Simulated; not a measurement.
## Is this Sr₃TlCr stable against decomposition?

Computed with DFT PBE, scalar-relativistic, plane waves, PAW. Settings: cutoff 420 eV, Γ-centred meshes spaced at most about 0.3 Å⁻¹, and about 0.25 Å⁻¹ or finer for metals (2π included), Gaussian smearing. Spin is collinear in cells that carry moments; the others ran without spin or lost their moments.

Energies over the elements count from the elements' standard structures at the same level, with no fitted energy shifts.

All energies are static (0 K, no zero-point motion). These runs have no spin–orbit coupling, which can matter for Tl. Another magnetic order may lie lower.

The competitors are the elements and 5 reference phases of this chemical system (from databases or known types: Sr3Tl5, Sr5Tl3, SrTl, SrTl2, SrTl3), relaxed at the same level; other known phases may be missing.

The candidate was reached from: Dy3PbC type (Pm-3m).

```cif
data_structure
_symmetry_space_group_name_H-M 'Pm-3m'
_symmetry_Int_Tables_number 221
_cell_length_a 6.1344
_cell_length_b 6.1344
_cell_length_c 6.1344
_cell_angle_alpha 90.000
_cell_angle_beta 90.000
_cell_angle_gamma 90.000
_cell_volume 230.84
loop_
_atom_site_label
_atom_site_type_symbol
_atom_site_symmetry_multiplicity
_atom_site_Wyckoff_symbol
_atom_site_fract_x
_atom_site_fract_y
_atom_site_fract_z
_atom_site_occupancy
Sr1 Sr 3 c 0.50000 0.00000 0.50000 1
Cr1 Cr 1 b 0.50000 0.50000 0.50000 1
Tl1 Tl 1 a 0.00000 0.00000 0.00000 1
```

Question: Is it stable, and against what?

Answer: Not stable. Its formation energy is 0.496 eV/atom. The lowest competing mixture at this composition is this:

```csv
phase,space group,source,share of atoms,ΔE_f (eV/atom)
Sr,-,element,0.4000,0.000
Cr,-,element,0.2000,-0.0003
SrTl,Pm-3m (No. 221),Materials Project,0.4000,-0.435
```

The lowest database cell of Cr (-0.0003) lies slightly below the reference, hence the non-zero entry.

The mixture lies at -0.174 eV/atom, and the candidate lies 0.67 eV/atom above it. The candidate matches no cell in the subsets of the Crystallography Open Database and the Materials Project at hand. The margin is far too high for a likely synthesis. It has the antiperovskite type. It carries parallel moments up to 4.0 μB, with smaller opposite ones on Tl.
